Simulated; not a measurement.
Mg2Si (antifluorite type, space group Fm-3m)

```yaml
crystal:
  lattice:
    - [0.00000, 3.16984, 3.16984]
    - [3.16984, 0.00000, 3.16984]
    - [3.16984, 3.16984, 0.00000]
  atoms:
    - { symbol: Si, position: [0.00000, 0.00000, 0.00000] }
    - { symbol: Mg, position: [0.25000, 0.25000, 0.25000] }
    - { symbol: Mg, position: [0.75000, 0.75000, 0.75000] }
```

The slice is a {110} plane (indices of the conventional cell) through the point (0.750, 0.750, 0.750) (fractional), spanned by u = [100] and v = [1 -1 -1] in vectors of this cell: u (4.48 Å) and v (6.34 Å, at 90° to u). It covers one period; positions are fractions (u, v).

Level of theory: r2SCAN (plane waves to 500 eV, PAW, scalar-relativistic). k mesh 9×9×9. Near the nuclei the fields are pseudised (PAW); where an atom keeps semicore shells as valence, they peak there. Mg2Si was relaxed with its symmetry unable to fall. The PAW data are the program's earlier set.

Around which element is the density of the highest valence band (whole band, smooth part) largest on this plane?

Si. Mean over a disc round each atom, of radius 0.45 times the shortest bond: Si 0.073, Mg 0.015 e/Å³.

The ELF has a maximum in the middle third of the Si–Mg line. Where, and how high?

0.83, 1.2 Å from Si.

What is the valence density on the shortest Si–Mg line in this plane (2.75 Å), at its minimum between the atoms?

0.17 e/Å³.

Sketch the density of the lowest conduction band (whole band as if filled, smooth part) on this plane as a map.


```
v \ u   0.00   0.12   0.24   0.35   0.47   0.59   0.71   0.82   0.94
-----  -----  -----  -----  -----  -----  -----  -----  -----  -----
0.92   0.012  0.021  0.031  0.031  0.032  0.031  0.031  0.028  0.014
0.83   0.036  0.033  0.032  0.045  0.043  0.046  0.037  0.031  0.035
0.75   0.037  0.032  0.032  0.046  0.037  0.039  0.041  0.030  0.035
0.67   0.036  0.033  0.032  0.045  0.043  0.046  0.037  0.031  0.035
0.58   0.012  0.021  0.031  0.031  0.032  0.031  0.031  0.028  0.014
0.50   0.001  0.012  0.034  0.028  0.023  0.025  0.032  0.026  0.003
0.42   0.012  0.026  0.038  0.032  0.027  0.029  0.035  0.036  0.016
0.33   0.036  0.037  0.035  0.031  0.030  0.030  0.033  0.037  0.037
0.25   0.037  0.035  0.032  0.030  0.030  0.030  0.031  0.033  0.036
0.17   0.036  0.037  0.035  0.031  0.030  0.030  0.033  0.037  0.037
0.08   0.012  0.026  0.038  0.032  0.027  0.029  0.035  0.036  0.016
0.00   0.001  0.012  0.034  0.028  0.023  0.025  0.032  0.026  0.003
```

Values: density of the lowest conduction band (whole band as if filled, smooth part) in e/Å³.
